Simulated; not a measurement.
ZnF2:
```cif
data_F4Zn2
_chemical_formula_sum 'Zn2 F4'
_space_group_name_H-M_alt 'P42/mnm'
_space_group_IT_number 136
_space_group_name_Hall '-P 4n 2n'
_cell_length_a 4.70266
_cell_length_b 4.70266
_cell_length_c 3.12760
_cell_angle_alpha 90.000
_cell_angle_beta 90.000
_cell_angle_gamma 90.000
loop_
_atom_site_label
_atom_site_type_symbol
_atom_site_symmetry_multiplicity
_atom_site_Wyckoff_symbol
_atom_site_fract_x
_atom_site_fract_y
_atom_site_fract_z
_atom_site_occupancy
Zn1 Zn 2 a 0.00000 0.00000 0.00000 1
F1 F 4 f 0.30318 0.30318 0.00000 1
```

Relaxed at zero pressure with r²SCAN in a plane-wave PAW code.

### Question
The volume is lowered by 6 % and shape and atoms relax at that volume. What pressure results, and how do the axes share the change?

### Answer
8.4 GPa; a -2.5 %, b -2.5 %, c -1.2 %; the energy rises by 17 meV/atom.

### Question
The gap sampled on the k-mesh is 4.28 eV before. And after?

### Answer
4.34 eV.

### Question
Give the new structure.

### Answer

Space group P4₂/mnm (No. 136); a = b = 4.5866 Å, c = 3.0906 Å, α = β = γ = 90.00°

```json
[
 {"atom": "Zn", "site": "2a", "symmetry": "m.mm", "x": "0.0000", "y": "0.0000", "z": "0.0000"},
 {"atom": "F", "site": "4f", "symmetry": "m.2m", "x": "0.3022", "y": "0.3022", "z": "0.0000"}
]
```

The rutile symmetry was held, so an orthorhombic distortion to the CaCl₂ type could not appear; no other phase was compared at this pressure.

Space group P4_2/mnm (rutile). The cell was relaxed with r²SCAN under the symmetry of its start.

Potentials: the later of the program's two PAW sets.
